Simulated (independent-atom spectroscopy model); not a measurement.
X-ray reflectivity of ZnO / HfO₂ / Si

Simulated: specular X-ray reflectivity by Parratt recursion with Névot-Croce roughness and Henke factors; no beam divergence or background; θ is the grazing angle of incidence, not 2θ. Photon energy 6930.3 eV; layers from the top.

```
layer  density (g/cm³)  thickness (nm)  roughness of its top (nm)
  ZnO             5.04            4.47                       0.54
 HfO₂              9.6            4.74                       0.93
   Si             2.33       substrate                       0.16
```

(θ (°), log₁₀ R): (0.100, -0.01), (0.150, -0.01), (0.200, -0.02), (0.250, -0.03), (0.300, -0.09), (0.350, -0.16), (0.400, -0.27), (0.450, -0.42), (0.500, -0.65), (0.550, -0.94), (0.600, -1.33), (0.650, -1.79), (0.700, -2.18), (0.750, -2.24), (0.800, -2.14), (0.850, -2.09), (0.900, -2.12), (0.950, -2.23), (1.000, -2.41), (1.050, -2.68), (1.100, -3.10), (1.150, -3.86), (1.200, -5.04), (1.250, -3.70), (1.300, -3.30), (1.350, -3.13), (1.400, -3.07), (1.450, -3.09), (1.500, -3.18), (1.550, -3.33), (1.600, -3.56), (1.650, -3.86), (1.700, -4.18), (1.750, -4.28), (1.800, -4.11), (1.850, -3.94), (1.900, -3.84), (1.950, -3.81), (2.000, -3.84), (2.050, -3.93), (2.100, -4.08), (2.150, -4.28), (2.200, -4.52), (2.250, -4.70), (2.300, -4.71), (2.350, -4.59), (2.400, -4.47), (2.450, -4.39), (2.500, -4.37), (2.550, -4.40), (2.600, -4.47), (2.650, -4.58), (2.700, -4.71), (2.750, -4.85), (2.800, -4.95), (2.850, -4.97), (2.900, -4.93), (2.950, -4.89), (3.000, -4.86), (3.050, -4.85)

The reflectivity stays below one half from 0.45° on. Away from its ends the grid shows 5 minima deeper than 0.02 in log₁₀ R, and log₁₀ R is -4.9 at 3.05°.
